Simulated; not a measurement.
# What DFT gives for CuN

```yaml
crystal:
  lattice:
    - [0.00000, 2.07074, 2.07074]
    - [2.07074, 0.00000, 2.07074]
    - [2.07074, 2.07074, 0.00000]
  atoms:
    - { symbol: Cu, position: [0.00000, 0.00000, 0.00000] }
    - { symbol: N, position: [0.50000, 0.50000, 0.50000] }
```

Single point with PBE, with U_eff = 1.9 eV on Cu d (all-electron-ortho-atomic projectors), collinear spin. Cutoff 420 eV, PAW datasets, 7×7×7 Γ-centred k mesh, fermi-dirac filling (width 0.026 eV).

The state carries no moments; the state need not be the lowest.

**Question.** What does the stress say?

**Answer.** The pressure is 7.3 GPa (compression positive), so with the atoms held at these fractions the cell would first expand.

**Question.** What happens at the Fermi level?

**Answer.** It is a metal, with about 1.4 states/eV a cell as the mean within 0.25 eV of the Fermi level, mostly N p (62 %) and Cu d (32 %).

**Question.** What do density and ELF say about some of the short contacts?

**Answer.** Cu–N at 2.07 Å: least valence density 0.54 e/Å³ and ELF 0.25 there. Both are smooth PAW fields, read partly inside the augmentation spheres.

**Question.** Give the Bader charges.

**Answer.** Bader charges in e: Cu +0.98, N -0.98. In the mean Cu gives up most and N takes most.

Origin: a known structure type with other elements, at an estimated volume, so it need not be a known compound. Caveats: the k mesh is coarse if the cell is a metal.

Timing: the run behind this (2 atoms in its input) took 15 s of wall time on one thread (processor not recorded). The program was a development build.
